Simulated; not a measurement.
BeSnN₂:
```yaml
crystal:
  lattice:
    - [1.66510, 0.96135, 5.27638]
    - [-1.66510, 0.96135, 5.27638]
    - [0.00000, -1.92270, 5.27638]
  atoms:
    - { symbol: Sn, position: [0.50000, 0.50000, 0.50000] }
    - { symbol: Be, position: [0.00000, 0.00000, 0.00000] }
    - { symbol: N, position: [0.90326, 0.90326, 0.90326] }
    - { symbol: N, position: [0.09674, 0.09674, 0.09674] }
```

Relaxed with PBE. Special points in fractions of this cell's reciprocal vectors: Γ (0.000, 0.000, 0.000); T (0.500, 0.500, 0.500); H2 (0.811, 0.189, 0.500); H0 (0.500, -0.189, 0.189); L (0.500, 0.000, 0.000); S0 (0.344, -0.344, 0.000); S2 (0.656, 0.000, 0.344); F (0.500, 0.000, 0.500).

Task: List the band energies nearest the valence-band maximum at these points for PBE in a plane-wave PAW code.

Result: In eV from the valence-band maximum; about four levels below and three above (degenerate sets whole), none deeper than 8.9 eV; points with the same levels are listed once.

```json
[
 {"k": "Γ", "below": "-1.06 -1.06 -0.21 -0.21", "above": "1.23 4.39 7.04"},
 {"k": "T", "below": "-0.69 -0.69 -0.62 -0.62", "above": "3.29 3.43 6.83"},
 {"k": "H2", "below": "-4.43 -3.12 -1.42 -1.27", "above": "4.04 4.92 6.18"},
 {"k": "L", "below": "-2.59 -2.45 -1.73 -0.74", "above": "1.89 4.88 6.05"},
 {"k": "S0", "below": "-4.37 -3.22 -1.45 -1.28", "above": "3.84 5.24 6.15"},
 {"k": "F", "below": "-3.16 -2.81 -1.76 -0.03", "above": "3.92 4.32 6.93"}
]
```

Space group R-3m. The start of the workflow was typed in or built on a structure type; neither database checked (COD, Materials Project) lists it. Whether it is the stable phase at ambient conditions was not checked. Symmetry was held in the PBE relaxation; its stability against distortions is not shown here. Spin–orbit coupling is left out wherever it is not named.

Potentials: the earlier of the program's two PAW sets.
